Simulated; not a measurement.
# Property card for FeS

FeS:
```xyz
4
Lattice="3.3301 0.0000 0.0000 -1.6650 2.8839 0.0000 0.0000 0.0000 5.0902" Properties=species:S:1:pos:R:3 pbc="T T T"
Fe     0.0000     0.0000     0.0000
Fe     0.0000     0.0000     2.5451
S      0.0000     1.9226     1.2725
S      1.6650     0.9613     3.8176
```

Space group P6_3/mmc (No. 194), NiAs type; conventional cell a = 3.3301 Å, b = 3.3301 Å, c = 5.0902 Å, α = 90.00°, β = 90.00°, γ = 120.00°.

Method: the unnamed program at the PBE level (PAW). Structure relaxed to zero pressure with the same functional. Other levels are named where they apply.

### Cell and energy

```json
{
  "volume_per_atom": "12.22 Å³",
  "density": "5.97 g/cm³",
  "Formation energy from the elements (no fitted shifts)": "-0.25 eV/atom"
}
```

### Electronic structure

```json
{
 "electronic_character": "metallic (no gap)",
 "Density of states at the Fermi level": "1.1 states/eV per atom (mean over ±0.08 eV)"
}
```

### Magnetism

```json
{
  "magnetic_order": "non-magnetic (starting moments vanished)"
}
```

### Mechanics

```json
{
  "Bulk modulus (Birch–Murnaghan fit)": "176 GPa",
  "Pressure derivative B′": "4.8"
}
```

The workflow started from an entry of the Crystallography Open Database (COD), which files this formula under 3 space groups. Its standing as an ambient phase is unchecked. The PBE relaxation kept the symmetry of its start; whether a distortion lowers the energy is not shown. The workflow began spin-polarised and lost its moments. The volume moved by -17 % from the start of the relaxation. The volume fell by over 15 % from the filed cell, which may lack light atoms or belong to other conditions. The references are the lowest solids computed at this level, not always the standard phases.

Potentials: the later of the program's two PAW sets.
